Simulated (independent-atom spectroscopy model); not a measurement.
Electron backscattering and penetration of CuNi₃

Material: CuNi₃, density 9.296 g/cm³ (from a DFT-relaxed cell). Simulated by single-scattering Monte Carlo in a thick homogeneous target (6000 tracks per energy, so values carry statistical noise): Dirac partial-wave elastic cross sections of free atoms and continuous slowing down by the Joy-Luo formula, without straggling or secondary electrons. Tracks are followed down to 3 % of the beam energy or 100 eV, whichever is larger.

Beam tilt 70° from the normal.

| beam (keV) | backscatter coefficient | mean exit energy / beam energy | depth holding 99 % of tracks (nm) | median deposition depth (nm) | radius holding 90 % of exits (nm) |
| --- | --- | --- | --- | --- | --- |
| 10 | 0.58 | 0.80 | 260 | 65 | 160 |
| 15 | 0.59 | 0.82 | 510 | 130 | 310 |
| 25 | 0.57 | 0.82 | 1200 | 320 | 740 |

Run: 1.1 s of CPU time on 1 thread of Intel(R) Xeon(R) Processor @ 2.60GHz (shared host), peak memory 0.87 GiB.
